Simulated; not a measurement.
GaNi:
```yaml
crystal:
  lattice:
    - [2.87339, 0.00000, 0.00000]
    - [0.00000, 2.87339, 0.00000]
    - [0.00000, 0.00000, 2.87231]
  atoms:
    - { symbol: Ga, position: [0.50000, 0.50000, 0.50000] }
    - { symbol: Ni, position: [0.00000, 0.00000, 0.00000] }
```

Relaxed with PBEsol. Special points in fractions of this cell's reciprocal vectors: Γ (0.000, 0.000, 0.000); X (0.000, 0.500, 0.000); M (0.500, 0.500, 0.000); Z (0.000, 0.000, 0.500); R (0.000, 0.500, 0.500); A (0.500, 0.500, 0.500).

Problem. List the band energies nearest the Fermi level at these points for DFT-PBEsol with PAW potentials.

Solution. In eV from the Fermi level; about four levels below and three above (degenerate sets whole), none deeper than 8.9 eV; points with the same levels are listed once.

| k | below | above |
|---|---|---|
| Γ | -2.98 -2.98 -1.45 -1.45 -1.45 | 4.91 4.91 4.93 |
| X | -2.32 -2.31 -1.44 -0.64 | 10.29 10.30 11.55 |
| M | -2.93 -1.86 -1.86 -0.97 | 1.52 2.33 11.52 |
| Z | -2.32 -2.32 -1.44 -0.64 | 10.29 10.29 11.55 |
| R | -2.93 -1.86 -1.86 -0.97 | 1.52 2.33 11.51 |
| A | -4.38 -4.38 -4.38 -0.94 -0.94 | 0.58 3.44 3.44 3.44 |

Space group Pm-3m (CsCl type). The cell is a constructed one: a structure type filled with these elements; the Crystallography Open Database files this formula in space group No. 221, but the cells were not matched. Whether it is the stable phase at ambient conditions was not checked. The PBEsol relaxation kept the symmetry of its start; of distortions, only those at the zone centre were tested. The workflow began spin-polarised and lost its moments. Point labels and valley counts follow the cell and symmetry of the run, lower than the named group. Scalar-relativistic: spin–orbit coupling is off unless named, which matters more the heavier the elements.

Potentials: the earlier of the program's two PAW sets. The files were generated under PBE; for other functionals the program regenerates the frozen cores, and for LDA and PBEsol the local potential too.
